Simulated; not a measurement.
Ag:
```yaml
crystal:
  lattice:
    - [-1.61289, 1.61289, 1.61289]
    - [1.61289, -1.61289, 1.61289]
    - [1.61289, 1.61289, -1.61289]
  atoms:
    - { symbol: Ag, position: [0.00000, 0.00000, 0.00000] }
```

Relaxed with PBEsol. Special points in fractions of this cell's reciprocal vectors: Γ (0.000, 0.000, 0.000); H (0.500, -0.500, 0.500); N (0.000, 0.000, 0.500); P (0.250, 0.250, 0.250).

List the band energies nearest the Fermi level at these points for plane-wave PAW PBEsol.

In eV from the Fermi level; about four levels below and three above (degenerate sets whole), none deeper than 8.9 eV; … stands for higher levels left out; points with the same levels are listed once.

| k | below | above |
|---|---|---|
| Γ | -4.93 -4.93 -4.93 -3.54 -3.54 | … |
| H | -6.44 -6.44 -2.74 -2.74 -2.74 | … |
| N | -3.60 -3.41 -2.49 -0.18 | 4.25 … |
| P | -5.26 -5.26 -5.26 -3.38 -3.38 | 5.78 … |

Space group Im-3m (bcc (W type)). The first step of the workflow began from a Materials Project structure, measured or hypothetical; the Crystallography Open Database copy checked does not list it. It is not the phase usual at ambient conditions (space group No. 225). Symmetry was held in the PBEsol relaxation. At this level the phase is mechanically unstable. The run is not spin-polarised. Scalar-relativistic: spin–orbit coupling is off unless named, which matters more the heavier the elements.

Potentials: the earlier of the program's two PAW sets. The files were generated under PBE; for other functionals the program regenerates the frozen cores, and for LDA and PBEsol the local potential too.
